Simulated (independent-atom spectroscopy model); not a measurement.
X-ray reflectivity of CoSi₂ / Si

Model calculation of the specular X-ray reflectivity by Parratt recursion with Névot-Croce roughness and Henke factors; no beam divergence or background; θ is the grazing angle of incidence, not 2θ. Photon energy 17479.3 eV; layers from the top.

| layer | density (g/cm³) | thickness (nm) | roughness of its top (nm) |
| --- | --- | --- | --- |
| CoSi₂ | 4.56 | 5.2 | 0.43 |
| Si | 2.33 | substrate | 0.77 |

| θ (°) | log₁₀ R |
| --- | --- |
| 0.1 | -0.03 |
| 0.15 | -0.82 |
| 0.2 | -1.29 |
| 0.25 | -1.77 |
| 0.3 | -2.29 |
| 0.35 | -2.89 |
| 0.4 | -3.45 |
| 0.45 | -3.59 |
| 0.5 | -3.56 |
| 0.55 | -3.62 |
| 0.6 | -3.79 |
| 0.65 | -4.03 |
| 0.7 | -4.34 |
| 0.75 | -4.63 |
| 0.8 | -4.83 |
| 0.85 | -4.93 |
| 0.9 | -5.02 |
| 0.95 | -5.15 |
| 1 | -5.31 |
| 1.05 | -5.51 |
| 1.1 | -5.71 |
| 1.15 | -5.89 |
| 1.2 | -6.05 |
| 1.25 | -6.20 |
| 1.3 | -6.35 |
| 1.35 | -6.52 |
| 1.4 | -6.69 |
| 1.45 | -6.86 |
| 1.5 | -7.04 |
| 1.55 | -7.22 |
| 1.6 | -7.39 |
| 1.65 | -7.57 |
| 1.7 | -7.75 |
| 1.75 | -7.93 |
| 1.8 | -8.12 |
| 1.85 | -8.30 |
| 1.9 | -8.49 |
| 1.95 | -8.69 |
| 2 | -8.88 |

The reflectivity stays below one half from 0.15° on. Away from its ends the grid shows 1 minimum deeper than 0.02 in log₁₀ R, and log₁₀ R is -8.9 at 2°.
